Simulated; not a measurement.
A run. Input:

Input:
```yaml
crystal:
  lattice:
    - [3.9999779959, 0.0, 0.0]
    - [-1.9999889979, 3.464082559, 0.0]
    - [0.0, 0.0, 13.1271780675]
  atoms:
    - { symbol: Ga, position: [0.6666666667, 0.3333333333, 0.9998816787] }
    - { symbol: As, position: [0.6666666667, 0.3333333333, 0.1877338405] }
    - { symbol: Ga, position: [0.0, 0.0, 0.2503925402] }
    - { symbol: As, position: [0.0, 0.0, 0.4369919405] }
    - { symbol: Ga, position: [0.3333333333, 0.6666666667, 0.4998816787] }
    - { symbol: As, position: [0.3333333333, 0.6666666667, 0.6877338405] }
    - { symbol: Ga, position: [0.0, 0.0, 0.7503925402] }
    - { symbol: As, position: [0.0, 0.0, 0.9369919405] }
kpoints:
  mp_grid: { grid: [8, 8, 2] }
  band_path:
    path:
      - [[0.0, 0.0, 0.0], [0.5, 0.0, 0.0], [0.3333333333, 0.3333333333, 0.0], [0.0, 0.0, 0.0], [0.0, 0.0, 0.5], [0.5, 0.0, 0.5], [0.3333333333, 0.3333333333, 0.5], [0.0, 0.0, 0.5]]  # Γ-M-K-Γ-A-L-H-A
      - [[0.5, 0.0, 0.5], [0.5, 0.0, 0.0]]  # L-M
      - [[0.3333333333, 0.3333333333, 0.5], [0.3333333333, 0.3333333333, 0.0]]  # H-K
      - [VBM, CBM]
    npoints: 12
hamiltonian:
  xc: r2scan
  pseudopotentials: { kind: paw }
scf:
  n_extra_bands: 16
  convergence: { dr2_threshold: 0.0000000001 }
  occupations: { method: fixed }
checkpoint: { write: static.run }
output:
  forces: true
  stress: true
  eigenvalues: true
  cutoff_correction: 700 eV
  dos:
    e_range: [-15.0, 12.0]
    de: 0.05
    nscf_kmesh: { grid: [12, 12, 4] }
    projected: { site_lists: { cell: [As, Ga] } }
```

Output (shortened):

```
Pseudopotential: Ga, paw, valence charge 13
Pseudopotential: As, paw, valence charge 15
Functional definition: r2SCAN
Crystal: 8 atoms, lattice volume = 181.894 Å³
Basis set: ecut = 500 eV, 4673 PW (Γ), exchange–correlation on 120×120×384 points (64 copies of the dense FFT grid, shifted against one another)
Bands: 72, of which v1, the nominal top of the filled ones, is band 56 counted from 1 (55 counted from 0)
Symmetry: 12 space group operations
Space group: P63mc (ITA 186), of the structure as read, at distance tolerance 5.7e-5 Å
k-points: 20 of 128
SCF iter   1: F=—  HF=-34622.944300 eV  |F-HF|=—  |Δ(HF+E_count)|=         —  Δρ=8.06e-3  dr2=4.47e-2  dr2_τ=1.73e-2  ethr=1.77e-3  ⟨swp⟩=4.5  Hψ=4370  notcnv=0  defer=261
preconditioner: auto → Resta (q_TF=auto, 2.516 Å⁻¹)
SCF iter   2: F=—  HF=-34622.979955 eV  |F-HF|=—  |Δ(HF+E_count)|=   3.57e-2  Δρ=2.02e-3  dr2=4.67e-3  dr2_τ=1.51e-4  ethr=4.00e-5  ⟨swp⟩=2.8  Hψ=2850  notcnv=0  defer=280
SCF iter   3: F=—  HF=-34622.979335 eV  |F-HF|=—  |Δ(HF+E_count)|=   6.20e-4  Δρ=1.78e-3  dr2=2.50e-3  dr2_τ=1.37e-5  ethr=4.17e-6  ⟨swp⟩=2.0  Hψ=1988  notcnv=0  defer=280
SCF iter   4: F=—  HF=-34622.979807 eV  |F-HF|=—  |Δ(HF+E_count)|=   4.72e-4  Δρ=2.83e-4  dr2=1.14e-4  dr2_τ=2.46e-6  ethr=2.23e-6  ⟨swp⟩=3.0  Hψ=2388  notcnv=0  defer=280
SCF iter   5: F=—  HF=-34622.979759 eV  |F-HF|=—  |Δ(HF+E_count)|=   4.85e-5  Δρ=9.43e-5  dr2=1.31e-5  dr2_τ=3.39e-7  ethr=1.02e-7  ⟨swp⟩=2.0  Hψ=2348  notcnv=0  defer=217
SCF iter   6: F=—  HF=-34622.979771 eV  |F-HF|=—  |Δ(HF+E_count)|=   1.27e-5  Δρ=3.34e-5  dr2=3.01e-6  dr2_τ=3.18e-8  ethr=1.17e-8  ⟨swp⟩=2.0  Hψ=1948  notcnv=0  defer=212
SCF iter   7: F=—  HF=-34622.979839 eV  |F-HF|=—  |Δ(HF+E_count)|=   6.78e-5  Δρ=9.19e-6  dr2=2.65e-7  dr2_τ=1.41e-9  ethr=2.68e-9  ⟨swp⟩=2.0  Hψ=1548  notcnv=0  defer=212
SCF iter   8: F=—  HF=-34622.979839 eV  |F-HF|=—  |Δ(HF+E_count)|=   5.33e-9  Δρ=2.00e-6  dr2=5.87e-9  dr2_τ=7.70e-11  ethr=2.36e-10  ⟨swp⟩=2.0  Hψ=2228  notcnv=0  defer=212
SCF iter  11: F=-34622.979839 eV  HF=-34622.979839 eV  |F-HF|=7.28e-12  |Δ(HF+E_count)|=  3.64e-11  Δρ=1.13e-7  dr2=2.10e-11  dr2_τ=3.08e-13  ethr=1.00e-12  ⟨swp⟩=10.4  Hψ=7571  notcnv=0
SCF 1 converged in 11 iterations: F = -34622.979839 eV  dr2 = 2.10e-11
NSCF: frozen V_eff on 28 k-points
NSCF: frozen V_eff on 28 k-points
NSCF: frozen V_eff on 28 k-points
NSCF: frozen V_eff on 12 k-points
NSCF: frozen V_eff on 3 k-points
NSCF: frozen V_eff on 3 k-points
NSCF: frozen V_eff on 3 k-points
NSCF: frozen V_eff on 3 k-points
NSCF: frozen V_eff on 3 k-points
NSCF: frozen V_eff on 3 k-points
NSCF: frozen V_eff on 124 k-points
NSCF: frozen V_eff on 57 k-points
SCF converged after 11 iterations
Free energy (F): -34622.979839 eV
Harris-Foulkes:  -34622.979839 eV  (|F-HF|=7.28e-12)
Internal energy: -34622.979839 eV  (E = F + TS)
E sigma→0 (E₀):  -34622.979839 eV
Estimated correction to a cutoff of 700 eV: -0.006899 eV
Fermi energy:    7.897978 eV
--- Per-component energies (eV) ---
  E_band       = -1332.994369
  E_kinetic    = 873.747615
  E_local      = -15729.619898  (includes V_loc(G=0)·N_el)
  E_nonlocal   = -971.436565
  E_hartree    = 7931.256726
  E_xc         = -546.140404
  E_vxc        = -575.236805  (∫ρ·V_xc dr)
  E_paw        = -15408.285122  (= ΣΔE_a)
  E_vpaw       = -822.995726  (= ΣTr[D̂ρ^β])
  E_aug_tail   = -0.000172  (compensation charges beyond the density's cutoff)
  E_vtau       = 30.033601  (kinetic-family band-sum trace: ∫τ·v_τ [+ j·A + Jᵃ·Aᵃ] dr)
  E_ewald      = -10764.060108
  E_core_change = -8.441910  (= ΣΔE_core)
  E_smearing   =  0.000000  (= −TS)
  E_closure    = 0.000000  (closes the sum)
  Σ components = -34622.979839   (vs F -34622.979839, Δ=0.00e0)
  [band-id]    e_kinetic+e_local+e_nonlocal+2·e_hartree+e_vxc+e_vpaw+e_augmentation_tail+e_vtau = -1332.994498   (vs E_band -1332.994369, Δ=-1.28e-4)
--- Forces (eV/Å), atoms counted from 1 ---
  atom   1  Ga     0.00000000     0.00000000     0.00045922
  atom   2  As     0.00000000     0.00000000    -0.00056342
  atom   3  Ga     0.00000000     0.00000000     0.00064147
  atom   4  As     0.00000000     0.00000000    -0.00053753
  atom   5  Ga     0.00000000     0.00000000     0.00045922
  atom   6  As     0.00000000     0.00000000    -0.00056342
  atom   7  Ga     0.00000000     0.00000000     0.00064147
  atom   8  As     0.00000000     0.00000000    -0.00053753
  max |Σ_I F_I| component: 5.41e-7 eV/Å
--- Stress (GPa, compression-positive) ---
       -0.001913       0.000000       0.000000
        0.000000      -0.001913       0.000000
        0.000000       0.000000       0.001703
  P = ⅓ Tr σ = -0.0007 GPa (-0.007 kbar)
--- Band table (eV; the first three rows and the last of 20) ---
  k-point 0: bands = ["-27.9380", "-27.9380", "-27.9355", "-27.9355", "-27.9355", "-27.9355", "-27.9260", "-27.9260", "-27.9244", "-27.9244", "-27.9243", "-27.9243", "-27.9240", "-27.9240", "-27.9240", "-27.9240", "-27.9127", "-27.9127", "-27.9127", …
  k-point 1: bands = ["-27.9380", "-27.9380", "-27.9355", "-27.9355", "-27.9355", "-27.9355", "-27.9260", "-27.9260", "-27.9244", "-27.9244", "-27.9244", "-27.9244", "-27.9240", "-27.9240", "-27.9240", "-27.9240", "-27.9127", "-27.9127", "-27.9127", …
  k-point 2: bands = ["-27.9379", "-27.9379", "-27.9356", "-27.9356", "-27.9354", "-27.9354", "-27.9259", "-27.9259", "-27.9244", "-27.9243", "-27.9243", "-27.9242", "-27.9241", "-27.9240", "-27.9239", "-27.9238", "-27.9127", "-27.9127", "-27.9126", …
  k-point 19: bands = ["-27.9371", "-27.9371", "-27.9355", "-27.9355", "-27.9349", "-27.9349", "-27.9251", "-27.9251", "-27.9242", "-27.9242", "-27.9240", "-27.9240", "-27.9238", "-27.9238", "-27.9234", "-27.9234", "-27.9126", "-27.9126", "-27.9122", …
```

Cost: about 7 core-minutes (a rough figure) on shared cores.

Space group P6_3mc. The start of the workflow was typed in or built on a structure type; the Crystallography Open Database copy checked does not list it. It is not the phase usual at ambient conditions (space group No. 216). The cell was relaxed with r²SCAN under the symmetry of its start; its stability against distortions is not shown here. Spin–orbit coupling is left out wherever it is not named.

Potentials: the later of the program's two PAW sets.

The program is a plane-wave DFT code.
